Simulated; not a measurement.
Rb$_{3}$FeF$_{6}$ in space group Fm-3m (No. 225; Rb on 8c, Rb on 4b, Fe on 4a, F on 24e) at seven volumes, DFT-r²SCAN with PAW potentials, atoms relaxed at each in a fixed cubic cell. One row is withheld.

```tsv
V (Å³/atom)	P (GPa)	gap on the k-mesh (eV)
17.083	4.79	2.64
17.646	2.88	2.69
18.209	1.31	2.74
18.772	0.01	2.78
19.335	-1.05	2.81
19.898	?	?
20.462	-2.61	2.87
```

Question: Fit the shown pressures and predict the withheld one.

Answer: P = (3/2)B₀(x^(7/2) − x^(5/2))[1 + (3/4)(B′ − 4)(x − 1)] with x = (V₀/V)^(2/3). Least squares on the six rows gives V₀ = 18.779 Å³/atom, B₀ = 38.8 GPa, B′ = 5.64. At V = 19.898, x = 0.9621 and P = -1.91 GPa. The run itself gave -1.91 GPa.

Question: Do the same for the gap.

Answer: A parabola in y = ln(V/V₀) gives E_g = 2.78 + (1.3)y + (-2)y² eV (coefficients rounded here); at y = 0.0579 the unrounded fit gives 2.84 eV. The run gave 2.84 eV.

The workflow started from a Materials Project entry (that database holds measured and hypothetical structures alike); the Crystallography Open Database copy checked does not list it. Its standing as an ambient phase is unchecked. Symmetry was held in the r²SCAN relaxation; whether a distortion lowers the energy is not shown. Magnetic state: ferromagnetic, chosen from 3 collinear starts compared on coarse meshes (ties went to the first, and starts can fall back to one state), not a proven ground state. No Hubbard U is applied. Scalar-relativistic: spin–orbit coupling is off unless named, which matters more the heavier the elements.

Potentials: the later of the program's two PAW sets.
